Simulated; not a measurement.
Name crystals whose computed values (DFT-r²SCAN with PAW potentials) fall in these windows: gap (eV) 0.76 to 0.91; electron conductivity mass (mₑ) 0.14 to 0.19.



| crystal | gap (eV) | electron conductivity mass (mₑ) |
|---|---|---|
| Nd2HgS4, spinel | 0.83 | 0.17 |
| Cs3Bi, Fm-3m (Cs on 8c, Cs on 4b, Bi on 4a) | 0.80 | 0.16 |
| TePb2Se, R-3m (Te on 3b, Pb on 6c, Se on 3a) | 0.88 | 0.15 |
| TePb2S, R-3m (Te on 3b, Pb on 6c, S on 3a) | 0.88 | 0.16 |
Others may fit too.

Caveat: open 4f shells can settle in a state that is not the lowest. Spin orders computed, not proven ground states: Nd2HgS4, spinel ferromagnetic. Typed or built starts, not in the databases checked: Nd2HgS4, spinel. Standing as an ambient phase not checked: Cs3Bi, Fm-3m (Cs on 8c, Cs on 4b, Bi on 4a); TePb2Se, R-3m (Te on 3b, Pb on 6c, Se on 3a); TePb2S, R-3m (Te on 3b, Pb on 6c, S on 3a). Perhaps ordered models of mixed-site phases: Cs3Bi, Fm-3m (Cs on 8c, Cs on 4b, Bi on 4a); TePb2Se, R-3m (Te on 3b, Pb on 6c, Se on 3a). All cells were relaxed under the symmetry of their starts (and spin orders); stability against distortions was not tested throughout. No Hubbard U is applied. Spin–orbit coupling is left out wherever it is not named.

Potentials: the later of the program's two PAW sets.
